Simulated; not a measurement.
**Choice of functional: CeC**

```
CELL_PARAMETERS angstrom
0.00000 2.59607 2.59607
2.59607 0.00000 2.59607
2.59607 2.59607 0.00000
ATOMIC_POSITIONS crystal
Ce 0.00000 0.00000 0.00000
C 0.50000 0.50000 0.50000
```

Atoms are numbered in the order listed.

The cell is the one relaxed in the Materials Project (mp-22672), not relaxed further here; entries there can be hypothetical.

Semilocal functionals without a Hubbard term describe localised f shells poorly; where the shell is localised, the real material differs.

Spin–orbit coupling is left out, though it moves levels of the heavy atoms by tenths of an eV or more.

One fixed cell is solved with several functionals by PAW (frozen-core files), scalar-relativistically. A positive pressure means that the functional wants a larger cell.

The PAW files were made with PBE; their cores are remade for each functional.

Sampling and basis: a Γ-centred 12×12×12 k mesh, Fermi–Dirac smearing of 0.03 eV, cutoff 420 eV, no spin polarisation; the PAW files were made with PBE, and the program remakes their frozen cores for this functional.

Cutoffs: PBEsol 420 eV, LDA 420 eV, r²SCAN 500 eV, PBE 420 eV.

| setting | P (GPa) | lowest level at Γ above −25 eV, from the valence-band top or, without a gap, the Fermi level (eV) |
| --- | --- | --- |
| PBEsol | -4.47 | -15.95 |
| LDA | -6.86 | -15.94 |
| r²SCAN | 0.19 | -16.98 |
| PBE | 0.09 | -16.02 |

Time and hardware: 4 timed runs behind this (inputs of 2 atoms) took 2.6 to 19 s of wall time each, on one thread (processor not recorded). The program was a development build.
